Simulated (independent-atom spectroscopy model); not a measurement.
## X-ray reflectivity of Sc / C / In₂O₃ / Si

Model calculation of the specular X-ray reflectivity by Parratt recursion with Névot-Croce roughness and Henke factors; no beam divergence or background; θ is the grazing angle of incidence, not 2θ. Photon energy 10000 eV; layers from the top.

| layer | density (g/cm³) | thickness (nm) | roughness of its top (nm) |
| --- | --- | --- | --- |
| Sc | 2.58 | 46.8 | 0.19 |
| C | 1.96 | 28.8 | 0.88 |
| In₂O₃ | 6.69 | 10.3 | 0.79 |
| Si | 2.33 | substrate | 0.54 |

```csv
θ (°),log₁₀ R
0.06,-0.02
0.07,-0.02
0.08,-0.02
0.09,-0.02
0.1,-0.03
0.11,-0.03
0.12,-0.04
0.13,-0.04
0.14,-0.05
0.15,-0.06
0.16,-0.08
0.17,-0.11
0.18,-0.16
0.19,-0.38
0.2,-0.73
0.21,-0.39
0.22,-1.39
0.23,-0.37
0.24,-0.53
0.25,-0.75
0.26,-0.41
0.27,-0.53
0.28,-0.91
0.29,-0.65
0.3,-0.63
0.31,-1.00
0.32,-0.99
0.33,-0.79
0.34,-0.97
0.35,-1.46
0.36,-1.30
0.37,-1.22
0.38,-1.62
0.39,-2.57
0.4,-1.87
0.41,-1.82
0.42,-2.40
0.43,-3.66
0.44,-2.66
0.45,-2.60
0.46,-2.38
0.47,-2.28
0.48,-2.72
0.49,-3.31
0.5,-2.26
0.51,-2.09
0.52,-2.46
0.53,-3.03
0.54,-2.25
0.55,-2.06
0.56,-2.32
0.57,-2.78
0.58,-2.32
0.59,-2.12
0.6,-2.34
0.61,-3.02
0.62,-2.70
0.63,-2.39
0.64,-2.56
0.65,-3.33
```

The reflectivity stays below one half from 0.19° on. Away from its ends the grid shows 12 minima deeper than 0.02 in log₁₀ R, and log₁₀ R is -3.3 at 0.65°.
